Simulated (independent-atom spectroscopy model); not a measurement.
Simulated: specular X-ray reflectivity by Parratt recursion with Névot-Croce roughness and Henke factors; no beam divergence or background; θ is the grazing angle of incidence, not 2θ. Photon energy 10000 eV (λ = 1.2398 Å).

**Question.** A film of ZrN lies on Al₂O₃ (density 3.95 g/cm³, roughness 0.8 nm). What thickness, density and surface roughness give this curve?

| θ (°) | log₁₀ R |
| --- | --- |
| 0.07 | -0.01 |
| 0.09 | -0.01 |
| 0.11 | -0.01 |
| 0.13 | -0.02 |
| 0.15 | -0.02 |
| 0.17 | -0.02 |
| 0.19 | -0.03 |
| 0.21 | -0.04 |
| 0.23 | -0.05 |
| 0.25 | -0.07 |
| 0.27 | -0.15 |
| 0.29 | -0.68 |
| 0.31 | -0.90 |
| 0.33 | -1.15 |
| 0.35 | -1.18 |
| 0.37 | -1.74 |
| 0.39 | -1.49 |
| 0.41 | -1.65 |
| 0.43 | -2.13 |
| 0.45 | -1.90 |
| 0.47 | -1.93 |
| 0.49 | -2.38 |
| 0.51 | -2.35 |
| 0.53 | -2.19 |
| 0.55 | -2.45 |
| 0.57 | -2.81 |
| 0.59 | -2.56 |
| 0.61 | -2.55 |
| 0.63 | -2.92 |
| 0.65 | -3.05 |
| 0.67 | -2.81 |
| 0.69 | -2.90 |
| 0.71 | -3.29 |
| 0.73 | -3.28 |
| 0.75 | -3.08 |
| 0.77 | -3.22 |
| 0.79 | -3.61 |
| 0.81 | -3.51 |
| 0.83 | -3.35 |
| 0.85 | -3.52 |
| 0.87 | -3.89 |
| 0.89 | -3.74 |
| 0.91 | -3.61 |
| 0.93 | -3.81 |
| 0.95 | -4.14 |
| 0.97 | -3.99 |
| 0.99 | -3.87 |
| 1.01 | -4.07 |
| 1.03 | -4.39 |
| 1.05 | -4.24 |
| 1.07 | -4.13 |
| 1.09 | -4.33 |
| 1.11 | -4.64 |
| 1.13 | -4.49 |
| 1.15 | -4.39 |
| 1.17 | -4.57 |
| 1.19 | -4.88 |
| 1.21 | -4.75 |
| 1.23 | -4.64 |
| 1.25 | -4.82 |

**Answer.** The curve was made with thickness 42.9 nm, density 6.21 g/cm³ and roughness 0.71 nm. In a fit the fringe spacing fixes the thickness, the fringe contrast, and the critical angle where the film's is the higher one, the density, and the decay at high angle the roughness. Three successive clear minima on this grid, from 1.03° to 1.19°, give λ/(2Δsin θ) ≈ 44 nm without a refraction correction.
